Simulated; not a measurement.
CaHClO:
```cif
data_H2Ca2Cl2O2
_chemical_formula_sum 'Ca2 H2 Cl2 O2'
_space_group_name_H-M_alt 'P63mc'
_space_group_IT_number 186
_space_group_name_Hall 'P 6c -2c'
_cell_length_a 3.86440
_cell_length_b 3.86440
_cell_length_c 9.81715
_cell_angle_alpha 90.000
_cell_angle_beta 90.000
_cell_angle_gamma 120.000
loop_
_atom_site_label
_atom_site_type_symbol
_atom_site_symmetry_multiplicity
_atom_site_Wyckoff_symbol
_atom_site_fract_x
_atom_site_fract_y
_atom_site_fract_z
_atom_site_occupancy
Ca1 Ca 2 b 0.33333 0.66667 0.00075 1
H1 H 2 a 0.00000 0.00000 0.16606 1
Cl1 Cl 2 b 0.33333 0.66667 0.31737 1
O1 O 2 a 0.00000 0.00000 0.06762 1
```

Relaxed at zero pressure with r²SCAN (plane waves, PAW).

### Question
The volume is lowered by 6 % and shape and atoms relax at that volume. What pressure results, and how do the axes share the change?

### Answer
3.3 GPa; a -1.6 %, b -1.6 %, c -3.0 %; the energy rises by 9 meV/atom.

### Question
The gap sampled on the k-mesh is 6.12 eV before. And after?

### Answer
6.43 eV.

### Question
Give the new structure.

### Answer

Space group P6₃mc (No. 186); a = 3.804 Å, b = 3.804 Å, c = 9.524 Å, α = 90.00°, β = 90.00°, γ = 120.00°

| atom | site | symmetry | x | y | z |
|---|---|---|---|---|---|
| Ca | 2b | 3m. | 0.3333 | 0.6667 | 0.0003 |
| H | 2a | 3m. | 0.0000 | 0.0000 | 0.1697 |
| Cl | 2b | 3m. | 0.3333 | 0.6667 | 0.3135 |
| O | 2a | 3m. | 0.0000 | 0.0000 | 0.0683 |

The phase is kept; no other phase was compared at this pressure.

Space group P6_3mc. The workflow started from a Materials Project entry (that database holds measured and hypothetical structures alike); the Crystallography Open Database copy checked does not list it. Its standing as an ambient phase is unchecked. Symmetry was held in the r²SCAN relaxation; its stability against distortions is not shown here.

Potentials: the later of the program's two PAW sets.
